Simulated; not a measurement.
Starting cell, SnS2 (CdI2 type):

```yaml
crystal:
  lattice:
    - [7.25193, 0.00000, 0.00000]
    - [-1.81298, 3.14018, 0.00000]
    - [0.00000, 0.00000, 5.57353]
  atoms:
    - { symbol: Sn, position: [0.00000, 0.00000, 0.00000] }
    - { symbol: Sn, position: [0.50000, 0.00000, 0.00000] }
    - { symbol: S, position: [0.16667, 0.66667, 0.26441] }
    - { symbol: S, position: [0.66667, 0.66667, 0.26441] }
    - { symbol: S, position: [0.33333, 0.33333, 0.73559] }
    - { symbol: S, position: [0.83333, 0.33333, 0.73559] }
```

In each cell atom 1 (Sn, nearest neighbour S at 2.560 Å; its periodic images, 3.6 Å or more away, move with it) moves by s·(0.577, 0.577, 0.577) (along Cartesian [111]), the rest being held.

All values below come from PBEsol-D3(BJ) (plane waves to 420 eV, PAW, scalar-relativistic). k mesh 9×9×5 (Γ-centred), Fermi-Dirac smearing 0.05 eV. E stands for the smeared free energy. SnS2 was relaxed with its symmetry unable to fall. The PAW data are the program's earlier set. The zero of ΔE is the undisplaced structure.

```json
[
 {"s (Å)": "-0.260", "ΔE (meV/cell)": "490"},
 {"s (Å)": "-0.208", "ΔE (meV/cell)": "313"},
 {"s (Å)": "-0.156", "ΔE (meV/cell)": "withheld"},
 {"s (Å)": "-0.104", "ΔE (meV/cell)": "78"},
 {"s (Å)": "-0.052", "ΔE (meV/cell)": "19"},
 {"s (Å)": "0.000", "ΔE (meV/cell)": "0"},
 {"s (Å)": "0.052", "ΔE (meV/cell)": "19"},
 {"s (Å)": "0.104", "ΔE (meV/cell)": "78"},
 {"s (Å)": "0.156", "ΔE (meV/cell)": "withheld"},
 {"s (Å)": "0.208", "ΔE (meV/cell)": "313"},
 {"s (Å)": "0.260", "ΔE (meV/cell)": "490"}
]
```

Q: Fit an even polynomial form (powers 2, 4) to the given rows and predict ΔE at s = -0.156.

A: Least squares on the 9 given rows: ΔE = (7204)·s² + (664.3)·s⁴, in meV/cell with s in Å; root-mean-square residual 0.2 meV/cell. At -0.156 the fit gives 176 meV/cell; the calculation gives 175 meV/cell, so the interpolation is off by 1 (+0.6 %). The quadratic term alone would give 175 meV/cell.

(For displaced atoms, the force is minus the slope of the energy, and its curvature is a force constant, which sets phonon frequencies.)
